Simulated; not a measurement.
MgS:
```cif
data_Mg2S2
_chemical_formula_sum 'Mg2 S2'
_space_group_name_H-M_alt 'P63mc'
_space_group_IT_number 186
_space_group_name_Hall 'P 6c -2c'
_cell_length_a 4.02822
_cell_length_b 4.02822
_cell_length_c 6.45613
_cell_angle_alpha 90.000
_cell_angle_beta 90.000
_cell_angle_gamma 120.000
loop_
_atom_site_label
_atom_site_type_symbol
_atom_site_symmetry_multiplicity
_atom_site_Wyckoff_symbol
_atom_site_fract_x
_atom_site_fract_y
_atom_site_fract_z
_atom_site_occupancy
Mg1 Mg 2 b 0.66667 0.33333 0.49719 1
S1 S 2 b 0.33333 0.66667 0.37780 1
```

Relaxed at zero pressure with DFT-r²SCAN with PAW potentials.

Q: The volume is lowered by 9 % and shape and atoms relax at that volume. What pressure results, and how do the axes share the change?

A: 6.8 GPa; a -2.7 %, b -2.7 %, c -3.9 %; the energy rises by 40 meV/atom.

Q: The gap sampled on the k-mesh is 4.15 eV before. And after?

A: 4.60 eV.

Q: Give the new structure.

A: 
Space group P6₃mc (No. 186); a = 3.920 Å, b = 3.920 Å, c = 6.205 Å, α = 90.00°, β = 90.00°, γ = 120.00°

```
atom  site  symmetry       x       y       z
----  ----  --------  ------  ------  ------
Mg      2b       3m.  0.6667  0.3333  0.4953
S       2b       3m.  0.3333  0.6667  0.3797
```

The phase is kept; no other phase was compared at this pressure.

Space group P6_3mc (wurtzite). The first step of the workflow began from a Materials Project structure, measured or hypothetical; the Crystallography Open Database copy checked does not list it. COD files the formula under space group No. 225, so this cell is another polymorph or a model. Whether it is the stable phase at ambient conditions was not checked. Symmetry was held in the r²SCAN relaxation; its stability against distortions is not shown here.

Potentials: the later of the program's two PAW sets.
